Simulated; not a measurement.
input.yaml

```yaml
crystal:
  lattice:
    - [5.8069421914, 0.0, 0.0]
    - [0.0, 5.8069421914, 0.0]
    - [0.0, 0.0, 5.8069421914]
  atoms:
    - { symbol: Sn, position: [0.0, 0.0, 0.0] }
    - { symbol: I, position: [0.5, 0.0, 0.0] }
    - { symbol: I, position: [0.0, 0.0, 0.5] }
    - { symbol: I, position: [0.0, 0.5, 0.0] }
basis:
  ecutwfc: 420
kpoints:
  mp_grid: { grid: [8, 8, 8] }
hamiltonian:
  xc: pbesol
scf:
  occupations: { method: gaussian, width: 0.1 }
output:
  forces: true
  stress: true
  eigenvalues: true
  populations: true
```

Run as
```bash
dft run input.yaml --threads 1 --pin off --max-ram 1331MiB --backend cpu --events-out ev --progress --plain --runs-dir out
```

Theory: DFT PBEsol, scalar-relativistic, plane waves, PAW.

Abridged output (final results; tables in files aren't shown):

```
SCF 1 converged in 6 iterations: F = -28247.440350 eV  dr2 = 4.77e-9
SCF converged after 6 iterations
Free energy (F): -28247.440350 eV
Harris-Foulkes:  -28247.440350 eV  (|F-HF|=3.62e-9)
Internal energy: -28247.432668 eV  (E = F + TS)
E sigma→0 (E₀):  -28247.436509 eV
Entropy (-TS):   -0.007682 eV (-1.921 meV/atom)
Fermi energy:    2.949862 eV
--- Per-component energies (eV) ---
  E_band       = -1455.806704
  E_kinetic    = 754.902530
  E_local      = -9193.636060  (includes V_loc(G=0)·N_el)
  E_nonlocal   = -297.182486
  E_hartree    = 4682.585006
  E_xc         = -759.782891
  E_vxc        = -480.780274  (∫ρ·V_xc dr)
  E_paw        = -18274.120919  (= ΣΔE_a)
  E_vpaw       = -1604.284841  (= ΣTr[D̂ρ^β])
  E_aug_tail   = -0.000011  (compensation charges beyond the density's cutoff)
  E_ewald      = -5161.719102
  E_core_change = 1.521266  (= ΣΔE_core)
  E_smearing   = -0.007682  (= −TS)
--- Forces (eV/Å), atoms counted from 1 ---
  atom   1  Sn     0.00000000     0.00000000     0.00000000
  atom   2  I      0.00000000     0.00000000     0.00000000
  atom   3  I      0.00000000     0.00000000     0.00000000
  atom   4  I      0.00000000     0.00000000     0.00000000
--- Stress (GPa, compression-positive) ---
        1.211497       0.000000       0.000000
        0.000000       1.211497       0.000000
        0.000000       0.000000       1.211497
  P = ⅓ Tr σ = 1.2115 GPa (12.115 kbar)
--- Band table (eV; the first three rows and the last of 35) ---
  k-point 0: bands = ["-41.2111", "-41.2103", "-41.2103", "-41.1307", "-41.1307", "-41.1307", "-41.1292", "-41.1292", "-41.1292", "-40.9152", "-40.9152", "-40.9150", "-40.9150", "-40.9150", "-40.9145", "-18.4955", "-18.4955", "-18.4332", "-18.4332", "-18.4332", "-9.7652", "-8.4424", "-8.4424", "-1.9633", "-1.4054", "-1.4054", "-1.4054", "2.1165", "2.1165", "2.1165", "2.2148", "2.2148", "2.2148", "7.7402", "8.4561", "8.4561", "8.4561", "9.6223", "9.6223"]
  k-point 1: bands = ["-41.2111", "-41.2103", "-41.2103", "-41.1307", "-41.1307", "-41.1307", "-41.1292", "-41.1292", "-41.1292", "-40.9152", "-40.9151", "-40.9150", "-40.9150", "-40.9150", "-40.9145", "-18.4955", "-18.4950", "-18.4332", "-18.4332", "-18.4332", "-9.7315", "-8.4916", "-8.4418", "-2.4592", "-1.3849", "-1.3849", "-0.7314", "2.0727", "2.0727", "2.0923", "2.1917", "2.1917", "2.2068", "7.8899", "8.4825", "8.6091", "8.6091", "9.3145", "9.6573"]
  k-point 2: bands = ["-41.2110", "-41.2103", "-41.2103", "-41.1307", "-41.1305", "-41.1305", "-41.1294", "-41.1294", "-41.1292", "-40.9152", "-40.9151", "-40.9150", "-40.9150", "-40.9150", "-40.9146", "-18.4955", "-18.4939", "-18.4334", "-18.4334", "-18.4332", "-9.6371", "-8.6238", "-8.4401", "-2.9542", "-1.3334", "-1.3334", "0.2214", "1.9262", "1.9262", "2.0352", "2.1805", "2.1805", "2.2560", "7.7944", "8.2858", "8.5504", "8.9903", "8.9903", "9.7346"]
  k-point 34: bands = ["-41.2104", "-41.2104", "-41.2104", "-41.1301", "-41.1301", "-41.1301", "-41.1298", "-41.1298", "-41.1298", "-40.9152", "-40.9149", "-40.9149", "-40.9149", "-40.9149", "-40.9149", "-18.4909", "-18.4909", "-18.4343", "-18.4343", "-18.4343", "-8.8621", "-8.8621", "-8.8621", "-5.5272", "0.7162", "0.7162", "0.7162", "1.5638", "1.5638", "2.9560", "2.9560", "2.9560", "4.4990", "4.4990", "4.4990", "5.3694", "8.1793", "10.8923", "10.8923"]
--- Löwdin populations: 4 sites ---
  site symbol q [e]
     0     Sn     13.5863
     1      I     17.0720
     2      I     17.0720
     3      I     17.0720
  spilling = 0.003041 (of n_electrons = 65.000000)
```

Self-consistency was reached.

 Spin polarisation was left out, and a magnetic state may lie lower.

Timing: the PBEsol single point behind this (4 atoms in its input) took 12 s of wall time on one thread (processor not recorded). The program was a development build.
